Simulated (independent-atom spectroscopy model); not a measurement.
Model calculation of the specular X-ray reflectivity by Parratt recursion with Névot-Croce roughness and Henke factors; no beam divergence or background; θ is the grazing angle of incidence, not 2θ. Photon energy 8047.8 eV (λ = 1.5406 Å).

Q: A film of AlAs lies on Al₂O₃ (density 3.95 g/cm³, roughness 0.92 nm). What thickness, density and surface roughness give this curve?

(θ (°), log₁₀ R): (0.080, -0.01), (0.110, -0.01), (0.140, -0.02), (0.170, -0.02), (0.200, -0.03), (0.230, -0.05), (0.260, -0.16), (0.290, -0.37), (0.320, -1.42), (0.350, -1.57), (0.380, -1.45), (0.410, -1.86), (0.440, -2.38), (0.470, -2.15), (0.500, -2.15), (0.530, -2.48), (0.560, -2.91), (0.590, -2.74), (0.620, -2.66), (0.650, -2.88), (0.680, -3.30), (0.710, -3.31), (0.740, -3.14), (0.770, -3.22), (0.800, -3.56), (0.830, -3.81), (0.860, -3.64), (0.890, -3.59), (0.920, -3.78), (0.950, -4.14), (0.980, -4.16), (1.010, -4.01), (1.040, -4.06), (1.070, -4.33), (1.100, -4.60), (1.130, -4.50), (1.160, -4.41), (1.190, -4.54), (1.220, -4.85), (1.250, -4.99)

A: The curve was made with thickness 30.9 nm, density 3.5 g/cm³ and roughness 0.81 nm. In a fit the fringe spacing fixes the thickness, the fringe contrast the density (the film is lighter than the substrate, whose critical angle can dominate), and the decay at high angle the roughness. Three successive clear minima on this grid, from 0.83° to 1.1°, give λ/(2Δsin θ) ≈ 33 nm without a refraction correction.
